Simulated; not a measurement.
A starting guess for InMo3C:

```xyz
5
Lattice="4.1636 0.0000 0.0000 0.0000 4.1636 0.0000 0.0000 0.0000 4.1636" Properties=species:S:1:pos:R:3 pbc="T T T"
In     0.0000     0.0000     0.0000
Mo     0.0000     2.0818     2.0818
Mo     2.0818     0.0000     2.0818
Mo     2.0818     2.0818     0.0000
C      2.0818     2.0818     2.0818
```

**Question.** What pressure does plane-wave PAW PBE find here?

**Answer.** 8.7 GPa.

**Question.** Cell and atoms are relaxed under the start's symmetry. What changes?

**Answer.** The volume grows by 3.7 % and the energy changes by -14 meV/atom; space group Pm-3m. Structure at the end of this first relaxation, on a coarse k-mesh:
```xyz
5
Lattice="4.2137 0.0000 0.0000 0.0000 4.2137 0.0000 0.0000 0.0000 4.2137" Properties=species:S:1:pos:R:3 pbc="T T T"
In     0.0000     0.0000     0.0000
Mo     0.0000     2.1068     2.1068
Mo     2.1068     0.0000     2.1068
Mo     2.1068     2.1068     0.0000
C      2.1068     2.1068     2.1068
```

The start of the workflow was typed in or built on a structure type; neither database checked (COD, Materials Project) lists it. It is a hypothetical compound: the elements were put on the sites of a known structure type. The PBE relaxation kept the symmetry of its start; its stability against distortions is not shown here. The run is not spin-polarised. Its formation energy is positive at this level, so PBE puts it above the separate elements in energy.

Potentials: the earlier of the program's two PAW sets.
